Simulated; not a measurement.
# How far is this LaF from the hull?

Theory: DFT PBE, scalar-relativistic, plane waves, PAW. Settings: cutoff 420 eV, Γ-centred meshes spaced at most about 0.3 Å⁻¹, and about 0.25 Å⁻¹ or finer for metals (2π included), Gaussian smearing. No spin polarisation.

The zero of energy is the elements' standard structures at the same level (F₂ as a molecule); no fitted shifts are applied.

All energies are static (0 K, no zero-point motion).

The competitors are the elements and 1 reference phase of this chemical system (from databases or known types: LaF3), relaxed at the same level; other known phases may be missing.

The candidate was reached from: ZnTe type (F-43m).

```cif
data_structure
_symmetry_space_group_name_H-M 'F-43m'
_symmetry_Int_Tables_number 216
_cell_length_a 5.8953
_cell_length_b 5.8953
_cell_length_c 5.8953
_cell_angle_alpha 90.000
_cell_angle_beta 90.000
_cell_angle_gamma 90.000
_cell_volume 204.89
loop_
_atom_site_label
_atom_site_type_symbol
_atom_site_symmetry_multiplicity
_atom_site_Wyckoff_symbol
_atom_site_fract_x
_atom_site_fract_y
_atom_site_fract_z
_atom_site_occupancy
La1 La 4 b 0.50000 0.00000 0.00000 1
F1 F 4 c 0.25000 0.25000 0.25000 1
```

**Question.** Where does it stand against these competitors?

**Answer.** Not stable. Its formation energy is -2.345 eV/atom. The lowest competing mixture at this composition is this:

```json
{"phase": "La", "space group": "-", "source": "element", "share of atoms": "0.3333", "ΔE_f (eV/atom)": "0.000"}
{"phase": "LaF3", "space group": "P-3c1 (No. 165)", "source": "Materials Project", "share of atoms": "0.6667", "ΔE_f (eV/atom)": "-4.139"}
```

The mixture lies at -2.759 eV/atom, and the candidate lies 0.41 eV/atom above it. The candidate matches no cell in the subsets of the Crystallography Open Database and the Materials Project at hand. The margin is far too high for a likely synthesis. It has the zinc blende type.
